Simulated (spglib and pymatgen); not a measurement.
Film: SiNi2, Pnma (No. 62), a = 4.9287 Å, b = 3.6973 Å, c = 7.0021 Å, α = β = γ = 90.00°.

Substrate: MgO, Fm-3m (No. 225), a = b = c = 4.1940 Å, α = β = γ = 90.00°; face (110).

Q: How well do low-index faces of SiNi2 match MgO (110)? Give a small common cell within about 3 % in length and 1 % in angle.

A: One answer among several that fit: lattice matching after Zur and McGill, cells up to 250 Å², about 3 % in length and 1 % in angle, strain as put on the film; geometry alone, chemistry at the interface ignored.

```
film face  film meshes  substrate meshes  area (Å²)  side 1 (Å)  side 2 (Å)  angle (°)  strain 1 (%)  strain 2 (%)
---------  -----------  ----------------  ---------  ----------  ----------  ---------  ------------  ------------
(100)                6                12      149.3        7.26       20.55       90.0          -1.8          -2.2
(010)                3                 8       99.5        8.39       11.86       90.0          -2.0          -1.9
(001)               11                16      199.0       10.27       19.45       84.9          -2.4          +1.6
(110)             none                 –          –           –           –          –             –             –
```

MgO: Coordinates from mp-1265 of the Materials Project (computed, not measured).

Coordinates from mp-1118 of the Materials Project (computed, not measured). (spglib and pymatgen; tolerance 0.01 Å.)
